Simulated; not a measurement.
## Cd₃S₅: a first pass over candidate cells

The calculation used DFT PBE, scalar-relativistic, plane waves, PAW. Each cell gets a short relaxation within its symmetry: 420 eV, a coarse mesh through Γ, smearing of 0.2 eV, at most 16 steps to 0.08 eV/Å and 0.8 GPa. No spin polarisation. Energies are free energies per atom, good to about 0.1 eV/atom between metallic cells, end volumes are rough, and groups of ends are read at 0.1 Å.

The candidates are structure types from databases with the species swapped, cells proposed by chemical analogy and random cells on Wyckoff sites, with guessed sizes.

| # | made from | sites | V start (Å³/atom) |
| --- | --- | --- | --- |
| 1 | random sites (Pm-3m) | Cd 3d; S 3c, 1a, 1b | 23.8 |
| 2 | Ga3Pt5 cell (Cmmm) | Cd 4j, 2a; S 4e, 2b, 4h | 20.6 |
| 3 | Ti3Al5 cell (P4/mmm) | Cd 1b, 1c, 1d; S 4i, 1a | 24.8 |
| 4 | random sites (Im-3m) | Cd 6b; S 8c, 2a | 28.9 |
| 5 | Ce3Pd5 cell (P-62m) | Cd 3g; S 3f, 2c | 24.6 |
| 6 | random sites (P6/mmm) | Cd 3g; S 2c, 3f | 24.1 |
| 7 | random sites (P6/mmm) | Cd 3g; S 4h, 1b | 28.8 |
| 8 | Al3Ni5 cell (Cmmm) | Cd 2b, 4j; S 2a, 4e, 4h | 22.1 |
| 9 | random sites (P-62m) | Cd 3g; S 4h, 1b | 29.1 |
| 10 | proposed by analogy (P3m1) | Cd 1b, 1c, 1a; S 1b, 1b, 1c, 1c, 1a | 25.8 |
| 11 | random sites (I4/mmm) | Cd 2b, 4d; S 8j, 2a | 24.1 |
| 12 | proposed by analogy (P-62m) | Cd 3g; S 3f, 2c | 22.6 |
| 13 | Li3Mg5 cell (I4/mmm) | Cd 4c, 2b; S 8f, 2a | 31.7 |
| 14 | Zn5Pd3 cell (P4/mmm) | Cd 2h, 1d; S 2g, 2g, 1c | 22.6 |
| 15 | random sites (P-43m) | Cd 3d; S 4e, 1a | 24.6 |
| 16 | random sites (P6/mmm) | Cd 3g; S 2c, 2d, 1a | 22.9 |
| 17 | Yb3Si5 cell (P-62m) | Cd 3f; S 2d, 3g | 28.4 |
| 18 | random sites (P4/mmm) | Cd 2g, 1d; S 4i, 1b | 28.3 |
| 19 | random sites (P6/mmm) | Cd 3g; S 2e, 3f | 23.9 |
| 20 | Ti3Al5 cell (Pmmm) | Cd 2r, 1h; S 1c, 1a, 1f, 2s | 24.9 |
| 21 | random sites (P6/mmm) | Cd 2d, 1b; S 1a, 2c, 2e | 26.3 |
| 22 | proposed by analogy (I4/mmm) | Cd 2a, 4e; S 4e, 4e, 2b | 22.7 |
| 23 | proposed by analogy (P-3m1) | Cd 2d, 1b; S 2d, 2d, 1a | 22.6 |
| 24 | random sites (P6/mmm) | Cd 2d, 1a; S 3f, 2c | 23.8 |
| 25 | Ti3Pd5 cell (P4/mmm) | Cd 2h, 1b; S 2g, 1a, 2h | 24.7 |
| 26 | random sites (R-3m) | Cd 9e; S 6c, 6c, 3b | 23.1 |

Task: What does the screen give?

Result: The lowest end has space group P-3m1 (No. 164) and 22.7 Å³/atom; only candidate 23 reaches it. The lowest start before relaxing, candidate 23, is that one.

```csv
#,E start (eV/atom),E end (eV/atom),end group,V end (Å³/atom),finished,same end as
23,0.04,0.00,P-3m1,22.7,yes,-
22,0.43,0.14,I4/mmm,20.7,yes,-
9,0.69,0.16,P-62m,27.4,yes,-
1,0.31,0.22,Pm-3m,20.5,yes,-
10,0.29,0.25,P3m1,28.2,yes,-
20,0.99,0.31,Pmmm,21.1,stopped early,-
15,0.45,0.34,P-43m,22.7,yes,-
25,0.86,0.35,P4/mmm,23.4,yes,-
26,1.48,0.37,R-3m,27.3,yes,-
2,0.74,0.41,Cmmm,19.8,stopped early,-
5,0.68,0.41,P-62m,22.5,yes,-
12,0.69,0.41,P-62m,22.5,yes,5
17,0.85,0.42,P-62m,21.9,stopped early,5
8,0.74,0.42,Cmmm,20.0,stopped early,2
7,1.74,0.44,P6/mmm,28.9,yes,-
6,1.75,0.51,P6/mmm,38.2,yes,-
13,1.37,0.62,Im-3m,19.2,yes,-
4,1.10,0.62,Im-3m,19.2,yes,13
14,0.75,0.62,P4/mmm,19.2,yes,-
11,1.06,0.64,I4/mmm,32.2,yes,-
18,0.85,0.66,P4/mmm,24.4,yes,-
3,1.03,0.66,P4/mmm,22.4,yes,-
24,2.10,0.76,P6/mmm,35.8,yes,-
19,1.43,0.77,P6/mmm,20.0,stopped early,-
16,3.05,0.98,P6/mmm,37.0,yes,-
21,1.00,0.99,P6/mmm,24.8,yes,-
```

Energies count from the lowest end; groups are read at 0.1 Å. Cells stopped early, at the step cap or the time limit, are upper bounds. Ends are matched loosely, so a merged end can be a slightly distorted copy, and ends listed apart can be strained forms of one structure.

The runs shown took about 12 CPU minutes on AMD EPYC 9R45 96-Core Processor (Zen 5), a shared host. Some types were kept out of the candidates beforehand, so the set may lack a known form.
